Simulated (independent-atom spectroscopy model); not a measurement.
# Th₂CrN₃: X-ray fluorescence

Material: Th₂CrN₃, density 10.476 g/cm³ (from a DFT-relaxed cell). Calculated with the Sherman equation for a thick sample under monochromatic light: primary fluorescence only, ideal detector. Only a fixed set of main lines is modelled (Kα, Kβ; from Sc Lℓ, Lη, Lα, Lβ1-4,6,15, Lγ1-3; from Gd Mα and Mβ, which are rough), and Siegbahn partners within 80 eV are merged at their weighted mean. Lines under 1 keV or 0.3 % are left out.

Conditions: 30 keV photons, incidence 45°, take-off 45° from the surface.

```
energy (keV)  assignment  relative intensity  depth (μm)
       2.996    Th Mα1,2                 3.4        0.99
       3.147       Th Mβ                 2.6         1.1
       5.412    Cr Kα1,2                0.49         1.0
      11.118       Th Lℓ                 5.0         4.5
      12.809      Th Lα2                11.1         5.8
      12.968      Th Lα1               100.0         6.0
      14.511       Th Lη                 2.3         7.2
      14.970      Th Lβ6                 2.2         7.6
      15.619   Th Lβ2,15                31.1         8.1
      15.641      Th Lβ4                 9.5         8.1
      16.202      Th Lβ1                97.7         8.6
      16.426      Th Lβ3                 5.5         5.2
      18.980      Th Lγ1                17.2         6.8
      19.304      Th Lγ2                 2.2         7.0
      19.505      Th Lγ3                 2.3         7.1
```

The depth is the 1/e sampling depth of each line in this geometry.

No peak is listed for N: its lines are not excited, lie outside the range or fall under the cut.
